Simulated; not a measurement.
K2HgO2 in space group I4/mmm (No. 139; K on 4e, Hg on 2a, O on 4e), DFT-PBE with PAW potentials, all energies at zero smearing, with the estimated change up to a 700 eV cutoff added, with one set of potentials and settings (totals compare only within such a set). Cell of 5 atoms (2 K, 1 Hg, 2 O): -18024.398 eV.

| element | reference phase | E (eV/atom) |
|---|---|---|
| K | Im-3m, 1 atoms in the cell | -1537.7858 |
| Hg | P6_3/mmc, 2 atoms in the cell | -13813.4607 |
| O | C2/m, 4 atoms in the cell, spin-polarised | -565.0000 |

Formation energy per atom, worked out: (-18024.398 − 2×(-1537.7858) − 1×(-13813.4607) − 2×(-565.0000))/5 = -1.073 eV/atom (-104 kJ per mol of atoms), at 0 K, without zero-point energy or fitted corrections.

The first step of the workflow began from a Materials Project structure, measured or hypothetical; the Crystallography Open Database files this formula in space group No. 139, but the cells were not matched. Its standing as an ambient phase is unchecked. Symmetry was held in the PBE relaxation; whether a distortion lowers the energy is not shown. The references are the lowest solids computed at this level, not always the standard phases (solids in place of the gases). Spin–orbit coupling is left out wherever it is not named.

Potentials: the later of the program's two PAW sets.
